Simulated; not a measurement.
Relaxed structure of CF4 on the (001) surface of Ru, one molecule per 25.2 Å² (the molecule's atoms stand last):

```yaml
crystal:
  lattice:
    - [5.39519, 0.00000, 0.00000]
    - [-2.69759, 4.67237, 0.00000]
    - [0.00000, 0.00000, 26.58713]
  atoms:
    - { symbol: Ru, position: [0.33333, 0.16667, 0.30090] }
    - { symbol: Ru, position: [0.33333, 0.66667, 0.30090] }
    - { symbol: Ru, position: [0.83333, 0.16667, 0.30090] }
    - { symbol: Ru, position: [0.83333, 0.66667, 0.30090] }
    - { symbol: Ru, position: [0.16667, 0.33333, 0.38112] }
    - { symbol: Ru, position: [0.16667, 0.83333, 0.38112] }
    - { symbol: Ru, position: [0.66667, 0.33333, 0.38112] }
    - { symbol: Ru, position: [0.66667, 0.83333, 0.38112] }
    - { symbol: Ru, position: [0.33321, 0.16649, 0.46182] }
    - { symbol: Ru, position: [0.33326, 0.66669, 0.46182] }
    - { symbol: Ru, position: [0.83323, 0.16659, 0.46183] }
    - { symbol: Ru, position: [0.83337, 0.66659, 0.46180] }
    - { symbol: Ru, position: [0.16708, 0.33360, 0.53953] }
    - { symbol: Ru, position: [0.16672, 0.83328, 0.53956] }
    - { symbol: Ru, position: [0.66637, 0.33341, 0.53955] }
    - { symbol: Ru, position: [0.66644, 0.83281, 0.53954] }
    - { symbol: F, position: [0.85398, 0.16316, 0.74092] }
    - { symbol: C, position: [0.84732, 0.16143, 0.69064] }
    - { symbol: F, position: [0.78754, 0.90362, 0.67388] }
    - { symbol: F, position: [0.64552, 0.21842, 0.67498] }
    - { symbol: F, position: [0.10227, 0.36042, 0.67297] }
```

Level of theory: DFT PBE+D3(BJ), scalar-relativistic, plane waves, PAW. Settings: cutoff 420 eV, Γ-centred mesh 4×4×1 on the computed 21-atom cell, Gaussian smearing of 0.10 eV; no spin polarisation. A dipole correction removes the field between periodic images along c.

The slab and the molecular layer are also computed alone at these places.

(1) How does the adsorption energy per molecule split into interaction and deformation?

(2) How much charge moves across the plane at z = 16.12 Å, midway between slab and molecule?

(3) How does the density difference (whole less rigid parts, positive where electrons gather), summed over the plane, run along c?

Spin polarisation was left out, and a magnetic state may lie lower.

Results:

(1) E_ads = -0.204 eV: interaction of the rigid parts -0.167 eV, deformation of the slab +0.007 eV, deformation of the molecule with its lateral interactions -0.043 eV.

(2) About 0.01 electrons a cell move down to the slab; half the integral of |Δρ| is 0.02 e.

(3)
```csv
z (Å),Δρ (e/Å)
6.06,-0.001
6.35,-0.001
6.50,-0.001
6.79,-0.001
6.94,0.000
7.24,0.001
7.39,0.001
7.68,0.001
7.98,0.000
8.12,0.000
8.42,0.001
8.57,0.000
8.86,0.000
9.16,-0.001
9.31,-0.001
9.60,0.000
9.75,0.000
10.04,0.000
10.19,0.001
10.49,0.000
10.78,0.000
10.93,0.000
11.23,0.000
11.37,0.000
11.67,0.000
11.82,-0.001
12.11,0.001
12.41,0.002
12.56,-0.001
12.85,-0.002
13.00,-0.002
13.29,-0.001
13.59,0.001
13.74,0.001
14.03,0.003
14.18,0.001
14.48,0.000
14.62,0.006
14.92,0.017
15.21,0.015
15.36,0.011
15.66,0.004
15.80,0.002
16.10,-0.001
16.40,-0.002
16.54,-0.003
16.84,-0.004
16.99,-0.005
17.28,-0.011
17.43,-0.012
17.72,-0.006
18.02,-0.004
18.17,-0.008
18.46,-0.004
18.61,-0.002
18.91,0.000
19.05,0.000
19.35,0.000
19.64,0.000
19.79,0.000
20.09,0.000
20.24,0.000
20.53,0.000
20.83,0.000
20.97,0.000
21.27,0.000
21.42,0.000
21.71,0.000
21.86,0.000
22.16,0.000
```

Wall time of the runs, where recorded: PBE+D3(BJ) single point (3 runs, 5 to 21 atoms), 1.7 to 16 s each on 8 threads; PBE+D3(BJ) cell relaxation (2 atoms), 14 s on 4 threads; PBE+D3(BJ) relaxation (4 runs, 5 to 21 atoms), 12 s to 7.3 min each on 4 to 8 threads. They ran on various Arm Neoverse and Intel Xeon processors. Launch command of the longest: `dft run input.yaml --threads 8 --pin off --max-ram 20480MiB --backend cpu --events-out ev --progress --plain --runs-dir out`. Each time covers all that its run computed. The hosts were shared, so the times are rough. The program was a development build.
